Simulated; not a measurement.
A starting guess for AlAs:

```
CELL_PARAMETERS angstrom
      0.00000     2.79734     2.79734
      2.79734     0.00000     2.79734
      2.79734     2.79734     0.00000
ATOMIC_POSITIONS crystal
  As 0.75000 0.75000 0.75000
  Al 0.00000 0.00000 0.00000
```

### Question
What pressure does the unnamed program at the PBE level (PAW) find here?

### Answer
5.6 GPa.

### Question
Cell and atoms are relaxed under the start's symmetry. What changes?

### Answer
The volume grows by 7.3 % and the energy changes by -26 meV/atom; space group F-43m. Structure at the end of this first relaxation, on a coarse k-mesh:
```
CELL_PARAMETERS angstrom
      0.00000     2.86385     2.86385
      2.86385     0.00000     2.86385
      2.86385     2.86385     0.00000
ATOMIC_POSITIONS crystal
  As 0.75000 0.75000 0.75000
  Al 0.00000 0.00000 0.00000
```

The cell was relaxed with PBE under the symmetry of its start.

Potentials: the later of the program's two PAW sets.
